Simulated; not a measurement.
Crystals of one structure type (wurtzite), relaxed and computed with plane-wave PAW r²SCAN; HSE06 gaps on those cells.

| crystal | a (Å) | V (Å³/atom) | G_Hill (GPa) | HSE06 gap (eV) | B₀ by P(V) fit (GPa) | gap (eV) |
|---|---|---|---|---|---|---|
| BeS | 3.434 | 14.45 | 69.0 | 4.65 | 97.1 | 4.09 |
| ZnO | 3.235 | 11.81 | 41.8 | 2.52 | 149 | 1.23 |
| ZnS | 3.807 | 19.60 | 35.1 | 3.43 | 77.7 | 2.77 |
| CdS | 4.165 | 25.42 | 16.9 | 2.19 | 60.3 | 1.63 |

Typed or built starts, not in the databases checked: BeS, wurtzite. All cells were relaxed under the symmetry of their starts (and spin orders); stability against distortions was not tested throughout. Spin–orbit coupling is left out wherever it is not named.

Potentials: the earlier of the program's two PAW sets. The files were generated under PBE; for other functionals the program regenerates the frozen cores, and for LDA and PBEsol the local potential too.
